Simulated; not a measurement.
An input:

Input:
```yaml
crystal:
  lattice:
    - [3.1125830578, 1.7970506663, 6.6597777902]
    - [-3.1125830578, 1.7970506663, 6.6597777902]
    - [0.0, -3.5941013326, 6.6597777902]
  atoms:
    - { symbol: Al, position: [0.1671309178, 0.1671309178, 0.1671309178] }
    - { symbol: Cu, position: [0.8326742878, 0.8326742878, 0.8326742878] }
    - { symbol: P, position: [0.5550045837, 0.5550045837, 0.5550045837] }
    - { symbol: P, position: [0.4445478964, 0.4445478964, 0.4445478964] }
    - { symbol: Se, position: [0.9309009568, 0.2458279243, 0.5696355356] }
    - { symbol: Se, position: [0.2458279243, 0.5696355356, 0.9309009568] }
    - { symbol: Se, position: [0.5696355356, 0.9309009568, 0.2458279243] }
    - { symbol: Se, position: [0.0816755595, 0.7685058367, 0.4040695014] }
    - { symbol: Se, position: [0.7685058367, 0.4040695014, 0.0816755595] }
    - { symbol: Se, position: [0.4040695014, 0.0816755595, 0.7685058367] }
kpoints:
  mp_grid: { grid: [6, 6, 6] }
hamiltonian:
  xc: r2scan
  dispersion: d4
  pseudopotentials: { kind: paw }
scf:
  occupations: { method: gaussian, width: 0.01 }
relax:
  f_tol: 0.01
  max_steps: 60
  cell: { stress_tol: 0.008 }
output: { eigenvalues: true }
```

Task: How many symmetry operations and irreducible k-points will the run report?

Result: 3 operations, 40 of 216 k-points.

Task: With a cutoff of 500 eV, how many plane waves at Γ?

Result: 5665.

It took around 9 core-minutes (rough) on shared server cores.

Space group R3. The first step of the workflow began from a Materials Project structure, measured or hypothetical; the Crystallography Open Database copy checked does not list it. With Al and Cu taken as one species the cell has the higher symmetry R-3, so it may be an ordered model of a mixed-site phase. Whether it is the stable phase at ambient conditions was not checked. The r²SCAN+D4 relaxation kept the symmetry of its start; whether a distortion lowers the energy is not shown. The run is not spin-polarised.

Potentials: the later of the program's two PAW sets.

The program is a plane-wave DFT code.
